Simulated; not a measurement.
A run. Input:

Input:
```yaml
crystal:
  lattice:
    - [0.0, 2.5307501422, 2.5307501422]
    - [2.5307501422, 0.0, 2.5307501422]
    - [2.5307501422, 2.5307501422, 0.0]
  atoms:
    - { symbol: Eu, position: [0.0, 0.0, 0.0] }
    - { symbol: O, position: [0.5, 0.5, 0.5] }
kpoints:
  mp_grid: { grid: [14, 14, 14] }
basis: { xc_grid: 2 }
hamiltonian:
  xc: pbe
  pseudopotentials: { kind: paw }
magnetization: { spin_polarized: true }
scf:
  occupations: { method: gaussian, width: 0.05 }
relax:
  f_tol: 0.01
  max_steps: 60
  cell: { stress_tol: 0.015 }
output: { eigenvalues: true, populations: true }
```

Output (shortened):

```
Eu: projections on atomic orbitals take those of the free atom [Kr 4d10] 4f7 5s2 5p6 5d0 6s2, of charge +0.00 (hamiltonian.pseudopotentials.projection_atoms) …
Pseudopotential: Eu, paw, valence charge 17
Pseudopotential: O, paw, valence charge 6
Functional definition: PBE
Crystal: 2 atoms, lattice volume = 32.417 Å³
Basis set: ecut = 420 eV, 609 PW (Γ), exchange–correlation on 48×48×48 points (8 copies of the dense FFT grid, shifted against one another)
Bands: 20, of which v1, the nominal top of the filled ones, is band 12 counted from 1 (11 counted from 0)
Symmetry: 48 space group operations
Space group: Fm-3m (ITA 225), of the structure as read, at distance tolerance 3.2e-5 Å
k-points: 104 of 2744
SCF iter   1: F=—  HF=-9334.166714 eV  |F-HF|=—  |Δ(HF+E_count)|=         —  Δρ=3.98e-2 (↑3.67e-2 ↓3.98e-2)  dr2=1.30e0  dr2_m=2.11e-1  M=-6.746 μB ∫|m|=6.902 μB  β_m=0.30  ethr=3.10e-3  ⟨swp⟩=5.7  Hψ=17150  notcnv=0
Mixer restart at iter 1: flushing history
preconditioner: auto → Kerker (q_TF=auto, 2.577 Å⁻¹)
spin=Collinear: Kerker preconditioning applied to the charge; magnetization (m = ρ↑ − ρ↓) channel mixes plain (no charge-response kernel on spin).
SCF iter   2: F=—  HF=-9335.486003 eV  |F-HF|=—  |Δ(HF+E_count)|=    1.32e0  Δρ=3.04e-2 (↑2.81e-2 ↓3.04e-2)  dr2=9.19e-1  dr2_m=1.09e-1  M=-6.766 μB ∫|m|=6.918 μB  β_m=0.65  ethr=3.10e-3  ⟨swp⟩=2.0  Hψ=7265  notcnv=0  defer=238
SCF iter   3: F=—  HF=-9336.846029 eV  |F-HF|=—  |Δ(HF+E_count)|=    1.36e0  Δρ=2.05e-2 (↑1.08e-2 ↓2.05e-2)  dr2=1.66e-1  dr2_m=2.12e-2  M=-6.867 μB ∫|m|=7.030 μB  β_m=0.71  ethr=3.10e-3  ⟨swp⟩=3.0  Hψ=8295  notcnv=0  defer=266
SCF iter   4: F=—  HF=-9336.940238 eV  |F-HF|=—  |Δ(HF+E_count)|=         —  Δρ=7.69e-3 (↑5.55e-3 ↓7.69e-3)  dr2=3.76e-2  dr2_m=1.59e-3  M=-6.911 μB ∫|m|=7.082 μB  β_m=0.71  ethr=7.20e-4  ⟨swp⟩=3.1  Hψ=9250  notcnv=0  defer=261
Mixer restart at iter 4: flushing history
SCF iter   5: F=—  HF=-9337.001385 eV  |F-HF|=—  |Δ(HF+E_count)|=   6.11e-2  Δρ=7.18e-3 (↑2.66e-3 ↓7.18e-3)  dr2=2.77e-2  dr2_m=2.24e-3  M=-6.927 μB ∫|m|=7.109 μB  β_m=0.85  ethr=1.64e-4  ⟨swp⟩=2.3  Hψ=6575  notcnv=0  defer=261
SCF iter   6: F=—  HF=-9337.028066 eV  |F-HF|=—  |Δ(HF+E_count)|=   2.67e-2  Δρ=1.81e-3 (↑1.53e-3 ↓1.81e-3)  dr2=4.17e-3  dr2_m=5.38e-5  M=-6.929 μB ∫|m|=7.114 μB  β_m=0.93  ethr=1.21e-4  ⟨swp⟩=2.6  Hψ=8401  notcnv=0  defer=261
SCF iter   7: F=—  HF=-9337.031124 eV  |F-HF|=—  |Δ(HF+E_count)|=   3.06e-3  Δρ=1.45e-3 (↑7.06e-4 ↓1.45e-3)  dr2=1.49e-3  dr2_m=1.15e-4  M=-6.948 μB ∫|m|=7.137 μB  β_m=0.96  ethr=1.81e-5  ⟨swp⟩=2.1  Hψ=8850  notcnv=0  defer=263
SCF iter   8: F=—  HF=-9337.031673 eV  |F-HF|=—  |Δ(HF+E_count)|=   5.49e-4  Δρ=2.93e-4 (↑2.93e-4 ↓2.90e-4)  dr2=1.13e-4  dr2_m=5.35e-6  M=-6.952 μB ∫|m|=7.141 μB  β_m=0.98  ethr=6.49e-6  ⟨swp⟩=2.0  Hψ=7571  notcnv=0  defer=263
SCF iter  12: F=-9337.029927 eV  HF=-9337.029927 eV  |F-HF|=1.19e-8  |Δ(HF+E_count)|=   1.04e-7  Δρ=7.29e-6 (↑1.37e-6 ↓7.29e-6)  dr2=1.53e-8  dr2_m=4.06e-9  M=-6.955 μB ∫|m|=7.145 μB  ethr=1.32e-10  ⟨swp⟩=8.6  Hψ=19884  notcnv=0
SCF 1 converged in 12 iterations: F = -9337.029927 eV  dr2 = 1.53e-8
relax step   1: F+E_penalty+E_count = -9337.02992707 eV  Δ(F+E_penalty+E_count) = +0.000e0 eV  max|allowed force component| = 0.0 eV/Å  Δτ_max = 0.0000 Å  P = +0.021 GPa  Ω = 32.417 Å³  (12 SCF iters, dr2 threshold 1.00e-7 eV, accepted)
Crystal: 2 atoms, lattice volume = 32.430 Å³
This step starts from the density that it was given
iter 1 solved again at ethr=9.32e-10 eV; its pass at ethr=3.10e-3 eV (dr2=2.14e-7 eV) is discarded
SCF iter   1: F=—  HF=-9337.029892 eV  |F-HF|=—  |Δ(HF+E_count)|=         —  Δρ=6.82e-5 (↑6.82e-5 ↓5.41e-5)  dr2=2.42e-7  dr2_m=1.05e-6  M=-6.955 μB ∫|m|=7.146 μB  β_m=0.65  ethr=9.32e-10  ⟨swp⟩=2.0  Hψ=21826  notcnv=0
preconditioner: auto → Kerker (q_TF=auto, 2.576 Å⁻¹)
spin=Collinear: Kerker preconditioning applied to the charge; magnetization (m = ρ↑ − ρ↓) channel mixes plain (no charge-response kernel on spin).
SCF iter   2: F=—  HF=-9337.029893 eV  |F-HF|=—  |Δ(HF+E_count)|=   9.19e-7  Δρ=3.34e-5 (↑2.88e-5 ↓3.34e-5)  dr2=2.93e-8  dr2_m=2.83e-7  M=-6.955 μB ∫|m|=7.146 μB  β_m=0.63  ethr=9.32e-10  ⟨swp⟩=2.0  Hψ=6557  notcnv=0
SCF iter   3: F=—  HF=-9337.029893 eV  |F-HF|=—  |Δ(HF+E_count)|=   1.65e-7  Δρ=9.68e-6 (↑9.68e-6 ↓8.93e-6)  dr2=5.81e-8  dr2_m=1.04e-8  M=-6.955 μB ∫|m|=7.146 μB  β_m=0.57  ethr=1.27e-10  ⟨swp⟩=2.0  Hψ=6570  notcnv=0
SCF iter   4: F=—  HF=-9337.029893 eV  |F-HF|=—  |Δ(HF+E_count)|=   2.63e-8  Δρ=3.92e-6 (↑2.77e-6 ↓3.92e-6)  dr2=8.51e-9  dr2_m=1.41e-9  M=-6.955 μB ∫|m|=7.146 μB  β_m=0.79  ethr=1.27e-10  ⟨swp⟩=1.9  Hψ=5878  notcnv=0
SCF iter   5: F=—  HF=-9337.029893 eV  |F-HF|=—  |Δ(HF+E_count)|=   1.29e-8  Δρ=1.88e-6 (↑9.73e-7 ↓1.88e-6)  dr2=1.70e-9  dr2_m=2.67e-10  M=-6.955 μB ∫|m|=7.146 μB  β_m=0.89  ethr=3.70e-11  ⟨swp⟩=2.1  Hψ=6352  notcnv=0
SCF iter   6: F=—  HF=-9337.029893 eV  |F-HF|=—  |Δ(HF+E_count)|=   1.38e-9  Δρ=4.35e-7 (↑3.36e-7 ↓4.35e-7)  dr2=1.34e-10  dr2_m=4.36e-12  M=-6.955 μB ∫|m|=7.146 μB  β_m=0.93  ethr=7.41e-12  ⟨swp⟩=2.0  Hψ=6557  notcnv=0
SCF iter   7: F=-9337.029893 eV  HF=-9337.029893 eV  |F-HF|=2.09e-10  |Δ(HF+E_count)|=  8.55e-11  Δρ=8.60e-7 (↑1.87e-7 ↓8.60e-7)  dr2=2.48e-10  dr2_m=5.46e-11  M=-6.955 μB ∫|m|=7.146 μB  ethr=1.00e-12  ⟨swp⟩=2.2  Hψ=12956  notcnv=0
SCF 2 converged in 7 iterations: F = -9337.029893 eV  dr2 = 2.48e-10
relax step   2: F+E_penalty+E_count = -9337.02989286 eV  Δ(F+E_penalty+E_count) = +3.420e-5 eV  max|allowed force component| = 0.0 eV/Å  Δτ_max = 0.0000 Å  P = -0.014 GPa  Ω = 32.430 Å³  energy of the carried Pulay correction = -3.449e-5 eV  (7 SCF iters, dr2 …
Crystal: 2 atoms, lattice volume = 32.430 Å³
iter 1 solved again at ethr=5.74e-9 eV; its pass at ethr=3.10e-3 eV (dr2=1.32e-6 eV) is discarded
SCF iter   1: F=—  HF=-9337.029958 eV  |F-HF|=—  |Δ(HF+E_count)|=         —  Δρ=3.33e-6 (↑3.27e-6 ↓3.33e-6)  dr2=6.01e-9  dr2_m=1.69e-10  M=-6.955 μB ∫|m|=7.146 μB  β_m=0.65  ethr=5.74e-9  ⟨swp⟩=4.1  Hψ=32872  notcnv=0
preconditioner: auto → Kerker (q_TF=auto, 2.576 Å⁻¹)
spin=Collinear: Kerker preconditioning applied to the charge; magnetization (m = ρ↑ − ρ↓) channel mixes plain (no charge-response kernel on spin).
SCF iter   2: F=—  HF=-9337.029959 eV  |F-HF|=—  |Δ(HF+E_count)|=   1.13e-8  Δρ=1.74e-6 (↑1.37e-6 ↓1.74e-6)  dr2=1.72e-9  dr2_m=5.90e-11  M=-6.955 μB ∫|m|=7.146 μB  β_m=0.43  ethr=2.61e-11  ⟨swp⟩=2.1  Hψ=6339  notcnv=0
SCF iter   3: F=—  HF=-9337.029959 eV  |F-HF|=—  |Δ(HF+E_count)|=   2.98e-9  Δρ=1.08e-6 (↑8.62e-7 ↓1.08e-6)  dr2=6.54e-10  dr2_m=2.30e-11  M=-6.955 μB ∫|m|=7.146 μB  β_m=0.72  ethr=7.48e-12  ⟨swp⟩=2.2  Hψ=5168  notcnv=0
SCF iter   4: F=—  HF=-9337.029959 eV  |F-HF|=—  |Δ(HF+E_count)|=   2.38e-9  Δρ=2.60e-7 (↑2.29e-7 ↓2.60e-7)  dr2=9.35e-11  dr2_m=7.84e-13  M=-6.955 μB ∫|m|=7.146 μB  β_m=0.75  ethr=2.84e-12  ⟨swp⟩=2.5  Hψ=6469  notcnv=0
SCF iter   5: F=—  HF=-9337.029959 eV  |F-HF|=—  |Δ(HF+E_count)|=  3.27e-11  Δρ=2.75e-7 (↑1.07e-7 ↓2.75e-7)  dr2=2.17e-11  dr2_m=5.21e-12  M=-6.955 μB ∫|m|=7.146 μB  β_m=0.68  ethr=1.00e-12  ⟨swp⟩=1.7  Hψ=5186  notcnv=0
SCF iter   6: F=—  HF=-9337.029959 eV  |F-HF|=—  |Δ(HF+E_count)|=  3.64e-12  Δρ=8.37e-8 (↑7.70e-8 ↓8.37e-8)  dr2=6.56e-12  dr2_m=7.36e-14  M=-6.955 μB ∫|m|=7.146 μB  β_m=0.84  ethr=1.00e-12  ⟨swp⟩=1.7  Hψ=4808  notcnv=0
SCF iter   7: F=—  HF=-9337.029959 eV  |F-HF|=—  |Δ(HF+E_count)|=  1.46e-11  Δρ=7.08e-8 (↑2.14e-8 ↓7.08e-8)  dr2=1.97e-12  dr2_m=3.04e-13  M=-6.955 μB ∫|m|=7.146 μB  β_m=0.92  ethr=1.00e-12  ⟨swp⟩=1.0  Hψ=4160  notcnv=0
SCF iter   8: F=—  HF=-9337.029959 eV  |F-HF|=—  |Δ(HF+E_count)|=  1.82e-12  Δρ=1.11e-8 (↑1.01e-8 ↓1.11e-8)  dr2=1.48e-13  dr2_m=2.77e-15  M=-6.955 μB ∫|m|=7.146 μB  β_m=0.96  ethr=1.00e-12  ⟨swp⟩=1.0  Hψ=4160  notcnv=0
SCF iter   9: F=-9337.029959 eV  HF=-9337.029959 eV  |F-HF|=7.28e-12  |Δ(HF+E_count)|=  1.82e-12  Δρ=2.81e-8 (↑4.33e-9 ↓2.81e-8)  dr2=2.47e-13  dr2_m=5.88e-14  M=-6.955 μB ∫|m|=7.146 μB  ethr=1.00e-12  ⟨swp⟩=4.2  Hψ=15825  notcnv=0
SCF 3 converged in 9 iterations: F = -9337.029959 eV  dr2 = 2.47e-13
relax step   3: F+E_penalty+E_count = -9337.02995851 eV  Δ(F+E_penalty+E_count) = -6.565e-5 eV  max|allowed force component| = 0.0 eV/Å  Δτ_max = 0.0000 Å  P = -0.013 GPa  Ω = 32.430 Å³  stress off target by 1.29e-2 GPa  SCF on the basis re-selected at this …
basis re-selected at this cell: Δ(F+E_penalty+E_count) = -6.565e-5 eV, ΔP = +0.002 GPa vs the last step
the relaxation is at rest under the 48 symmetry operations that the run kept from its start: a minimum is not shown …
the relaxation's final electronic state is not compared with the one that a single-point calculation of its input finds at the relaxed geometry …
SCF converged after 9 iterations
Magnetization: -6.9551 μB (8.0224 up, 14.9776 down)
Absolute magnetization: 7.1459 μB (∫|ρ↑−ρ↓|, with the PAW one-centre terms)
Spin contamination: 0.0153 ħ² per cell (⟨S²⟩ above its minimum at these occupations)
Per-site moments (μB) at R_I (Å): [(-6.581535857111102, 1.0440663262652892), (0.07836163628049321, 1.0440663262652892)]
Free energy (F): -9337.029959 eV
Harris-Foulkes:  -9337.029959 eV  (|F-HF|=7.28e-12)
Internal energy: -9337.028265 eV  (E = F + TS)
E sigma→0 (E₀):  -9337.029112 eV
Entropy (-TS):   -0.001693 eV (-0.847 meV/atom)
Fermi energy:    14.828414 eV
--- Per-component energies (eV) ---
  E_band       = 78.970204
  E_kinetic    = 533.434577
  E_local      = -1888.554563  (includes V_loc(G=0)·N_el)
  E_nonlocal   = 512.418949
  E_hartree    = 737.641504
  E_xc         = -255.431028
  E_vxc        = -302.804459  (∫ρ·V_xc dr)
  E_paw        = -6541.033816  (= ΣΔE_a)
  E_vpaw       = -250.809762  (= ΣTr[D̂ρ^β])
  E_aug_tail   = 0.002428  (compensation charges beyond the density's cutoff)
  E_ewald      = -2435.506318
  E_smearing   = -0.001693  (= −TS)
  E_closure    =  0.000000  (closes the sum)
  Σ components = -9337.029959   (vs F -9337.029959, Δ=0.00e0)
  [band-id]    e_kinetic+e_local+e_nonlocal+2·e_hartree+e_vxc+e_vpaw+e_augmentation_tail = 78.970180   (vs E_band 78.970204, Δ=-2.49e-5)
--- Forces (eV/Å), atoms counted from 1 ---
  atom   1  Eu     0.00000000     0.00000000     0.00000000
  atom   2  O      0.00000000     0.00000000     0.00000000
  max |Σ_I F_I| component: 0.0 eV/Å
--- Stress (GPa, compression-positive) ---
       -0.012928       0.000000       0.000000
        0.000000      -0.012928       0.000000
        0.000000       0.000000      -0.012928
  P = ⅓ Tr σ = -0.0129 GPa (-0.129 kbar)
--- Band table (eV; the first three rows and the last of 208) ---
  k-point 0 ↑: bands = ["-23.6153", "-4.1218", "-2.6116", "-2.6116", "-2.6116", "10.9364", "10.9364", "10.9364", "15.7758", "17.5983", "17.5983", "17.5983", "18.3667", "19.3700", "19.3700", "19.3700", "19.4376", "19.4376", "19.4376", "19.9720"]
  k-point 1 ↑: bands = ["-23.6081", "-4.2659", "-2.6168", "-2.6168", "-2.4908", "10.7873", "10.8680", "10.8680", "16.0311", "17.4101", "17.6806", "17.6806", "18.5682", "19.3508", "19.3508", "19.3708", "19.4187", "19.4187", "19.4378", "20.1767"]
  k-point 2 ↑: bands = ["-23.5878", "-4.5921", "-2.6314", "-2.6314", "-2.2299", "10.4188", "10.6854", "10.6854", "16.7023", "17.1660", "17.9102", "17.9102", "18.8692", "19.2972", "19.2972", "19.3730", "19.4413", "19.4579", "19.4579", "20.6734"]
  k-point 103 ↓: bands = ["-26.4811", "-5.9061", "-5.7632", "-5.6225", "-3.2045", "9.7892", "10.6416", "10.6440", "14.2052", "14.2949", "14.4125", "14.4230", "14.5128", "14.5270", "14.5761", "16.1786", "17.4251", "19.3053", "21.7119", "22.1159"]
--- Relaxed structure (2 steps of the walk, 2 accepted, 1 SCFs on fresh bases) ---
  F+E_penalty+E_count = -9337.02995851 eV   max|allowed force component| = 0.0 eV/Å   (the final SCF, on the basis selected at the relaxed cell)
  cell:  # Å, volume = 32.4297 Å³
    - [0.0, 2.531069881855246, 2.531069881855246]
    - [2.531069881855246, 0.0, 2.531069881855246]
    - [2.531069881855246, 2.531069881855246, 0.0]
  atoms:
    - { symbol: Eu, position: [0.0, 0.0, 0.0] }
    - { symbol: O, position: [0.5, 0.5, 0.5] }
--- Löwdin populations: 2 sites ---
  site symbol       q [e]    m [muB]
     0     Eu     16.4638    -7.0487
     1      O      6.5054     0.1015
  spilling = 0.001337 (of n_electrons = 23.000000)
```

Cost: very roughly 28 core-seconds on shared cores.

The cell was relaxed with PBE under the symmetry of its start. The run started spin-polarised, from site moments that are left out of the input above, and ended ferromagnetic, the order chosen from 4 collinear starts compared on coarse meshes (ties went to the first, and starts can fall back to one state), not a proven ground state. Textbook magnetic order: ferromagnetic. Caveat: open 4f shells can settle in a state that is not the lowest. No Hubbard U is applied. Spin–orbit coupling is left out wherever it is not named.

Potentials: the later of the program's two PAW sets.

The program is a plane-wave DFT code.
